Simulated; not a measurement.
Co2Si in space group P4/nmm (No. 129; Co on 2a, Co on 2c, Si on 2c), plane-wave PAW PBEsol, all energies at zero smearing, with the estimated change up to a 700 eV cutoff added, with one set of potentials and settings (totals compare only within such a set). Cell of 6 atoms (4 Co, 2 Si): -21617.148 eV.

```tsv
element	reference phase	E (eV/atom)
Co	P6_3/mmc, 2 atoms in the cell, spin-polarised	-5093.0002
Si	Fd-3m, 2 atoms in the cell	-621.4938
```

Formation energy per atom, worked out: (-21617.148 − 4×(-5093.0002) − 2×(-621.4938))/6 = -0.360 eV/atom (-35 kJ per mol of atoms), at 0 K, without zero-point energy or fitted corrections.

A made-up cell: these elements were put on the sites of a structure type; neither database checked (COD, Materials Project) lists it. COD files the formula under space group No. 62, so this cell is another polymorph or a model. Its standing as an ambient phase is unchecked. The cell was relaxed with PBEsol under the symmetry of its start; its stability against distortions is not shown here. The final state is ferromagnetic, chosen from 3 collinear starts compared on coarse meshes (ties went to the first, and starts can fall back to one state), not a proven ground state. The references are the lowest solids computed at this level, not always the standard phases.

Potentials: the earlier of the program's two PAW sets. The files were generated under PBE; for other functionals the program regenerates the frozen cores, and for LDA and PBEsol the local potential too.
